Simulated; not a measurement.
## Competing defect configurations in α-quartz SiO2, charge −1

Calculated with an electronic-structure code (density functional theory, PAW, plane waves); no spin–orbit coupling unless a column names it. Supercell Si23LiO47, charge −1, a = 9.902 Å, b = 9.902 Å, c = 10.886 Å, α = 90.00°, β = 90.00°, γ = 120.00°, the single k point (¼, ¼, ¼) without its symmetry partners. All starts hold the same atoms, so total energies compare directly. Each was relaxed with PBEsol in a fixed cell; other functionals are single points on PBEsol atoms.

Starts (places in fractions of the cell):
- start 1: Li started on a Si site and an O vacancy, 3.56 Å apart on the ideal sites at (0.265, 0.265, 0.500; 0.927, 0.294, 0.440)
- start 2: Li started on a Si site and an O vacancy, 3.55 Å apart on the ideal sites at (0.265, 0.265, 0.500; 0.367, 0.073, 0.274)
- start 3: Li started on a Si site and an O vacancy, 1.62 Å apart on the ideal sites at (0.265, 0.265, 0.500; 0.206, 0.133, 0.607)
- start 4: Li started on a Si site and an O vacancy, 6.68 Å apart on the ideal sites at (0.265, 0.265, 0.500; 0.427, 0.794, 0.940)

Question: Which start is likely to end lowest, and by about how much?

Answer: PBEsol: start 1, start 3 (one structure), by 1.34 eV over the next; HSE06: start 1, start 3 (one structure), by 1.51 eV over the next of those run.

| start | PBEsol energy above the lowest (eV) | HSE06 energy above the lowest (eV) | moment (μB; PBEsol, HSE06) | nearest atoms at the end (Å) |
| --- | --- | --- | --- | --- |
| start 1 | 0.00 | 0.00 | 0 (no spin) | O 1.72, O 1.72, Si 2.86, Si 3.03 |
| start 2 | 1.34 | 1.51 | 0 (no spin) | O 1.79, O 1.80, O 1.82, Si 2.84 |
| start 3 | 0.00 | 0.01 | 0 (no spin) | O 1.72, O 1.73, Si 2.87, Si 3.03 |
| start 4 | 6.48 | – | 0 (no spin)* | O 1.83, O 1.83, O 1.85, O 1.85 |

The functionals agree on the lowest. By HSE06 the Boltzmann weight of the second against the lowest is about 3e-08 at 1000 K, before site counts and vibrations. In start 1, start 2, start 3 an atom moved over 1.2 Å, so the end is another structure than the start's name says. In start 4 a level is partly filled, and a lower state may exist.

* the shell looks open, and a state of higher spin may be lower.

Nearest atoms count from the first placed atom, else from the first vacant site. Each end is a point of small forces, not tested as a minimum, and a lower structure may exist that no start reached.

Wall time of the runs with 71 atoms in the input: HSE06 single point (3 runs), 31 to 34 s each; PBEsol relaxation (4 runs), 32 s to 3 min each. They ran on one NVIDIA H100 GPU, with 4 threads of AMD EPYC 7R13. Launch command: `dft run in.yaml --threads 4 --pin off --max-ram 61750MiB --runs-dir r --events-out ev --progress --plain --backend cuda --devices 0, --max-vram 37GiB`. Each time covers all that its run computed. The hosts were shared, so the times are rough. The program was a development build.
